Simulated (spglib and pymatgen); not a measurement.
ZnS structure problem

Here is the system:

```
ZnS
1.0
    1.93772     1.11874    56.50274
   -1.93772     1.11874    56.50274
    0.00000    -2.23749    56.50274
Zn S
18 18
Direct
  0.00000   0.00000   0.00000
  0.05560   0.05560   0.05560
  0.11110   0.11110   0.11110
  0.16670   0.16670   0.16670
  0.22220   0.22220   0.22220
  0.27780   0.27780   0.27780
  0.35183   0.35183   0.35183
  0.40743   0.40743   0.40743
  0.48153   0.48153   0.48153
  0.51853   0.51853   0.51853
  0.57403   0.57403   0.57403
  0.64813   0.64813   0.64813
  0.70367   0.70367   0.70367
  0.75927   0.75927   0.75927
  0.79627   0.79627   0.79627
  0.87037   0.87037   0.87037
  0.92597   0.92597   0.92597
  0.96297   0.96297   0.96297
  0.01390   0.01390   0.01390
  0.06940   0.06940   0.06940
  0.12500   0.12500   0.12500
  0.18050   0.18050   0.18050
  0.23610   0.23610   0.23610
  0.29170   0.29170   0.29170
  0.36573   0.36573   0.36573
  0.42133   0.42133   0.42133
  0.49533   0.49533   0.49533
  0.53243   0.53243   0.53243
  0.58793   0.58793   0.58793
  0.66203   0.66203   0.66203
  0.71757   0.71757   0.71757
  0.77317   0.77317   0.77317
  0.81017   0.81017   0.81017
  0.88427   0.88427   0.88427
  0.93977   0.93977   0.93977
  0.97687   0.97687   0.97687
```

Q: Determine the space group and list the independent atoms.

A: Trigonal, point group 3m, Pearson symbol hR36; the primitive cell holds 36 atoms. Sites, in one of the equivalent choices of origin:

Space group R3m, hexagonal axes (No. 160); a = 3.875 Å, b = 3.875 Å, c = 169.508 Å, α = 90.00°, β = 90.00°, γ = 120.00°

```tsv
atom	site	symmetry	x	y	z
Zn	3a	3m	0.0000	0.0000	0.0000
Zn	3a	3m	0.0000	0.0000	0.9444
Zn	3a	3m	0.0000	0.0000	0.8889
Zn	3a	3m	0.0000	0.0000	0.8333
Zn	3a	3m	0.0000	0.0000	0.7778
Zn	3a	3m	0.0000	0.0000	0.7222
Zn	3a	3m	0.0000	0.0000	0.6482
Zn	3a	3m	0.0000	0.0000	0.5926
Zn	3a	3m	0.0000	0.0000	0.5185
Zn	3a	3m	0.0000	0.0000	0.4815
Zn	3a	3m	0.0000	0.0000	0.4260
Zn	3a	3m	0.0000	0.0000	0.3519
Zn	3a	3m	0.0000	0.0000	0.2963
Zn	3a	3m	0.0000	0.0000	0.2407
Zn	3a	3m	0.0000	0.0000	0.2037
Zn	3a	3m	0.0000	0.0000	0.1296
Zn	3a	3m	0.0000	0.0000	0.0740
Zn	3a	3m	0.0000	0.0000	0.0370
S	3a	3m	0.0000	0.0000	0.9861
S	3a	3m	0.0000	0.0000	0.9306
S	3a	3m	0.0000	0.0000	0.8750
S	3a	3m	0.0000	0.0000	0.8195
S	3a	3m	0.0000	0.0000	0.7639
S	3a	3m	0.0000	0.0000	0.7083
S	3a	3m	0.0000	0.0000	0.6343
S	3a	3m	0.0000	0.0000	0.5787
S	3a	3m	0.0000	0.0000	0.5047
S	3a	3m	0.0000	0.0000	0.4676
S	3a	3m	0.0000	0.0000	0.4121
S	3a	3m	0.0000	0.0000	0.3380
S	3a	3m	0.0000	0.0000	0.2824
S	3a	3m	0.0000	0.0000	0.2268
S	3a	3m	0.0000	0.0000	0.1898
S	3a	3m	0.0000	0.0000	0.1157
S	3a	3m	0.0000	0.0000	0.0602
S	3a	3m	0.0000	0.0000	0.0231
```

The structure is the DFT-relaxed one (GGA, GGA+U or r2SCAN) of Materials Project entry mp-1202182. By spglib and pymatgen, symprec 0.01 Å.
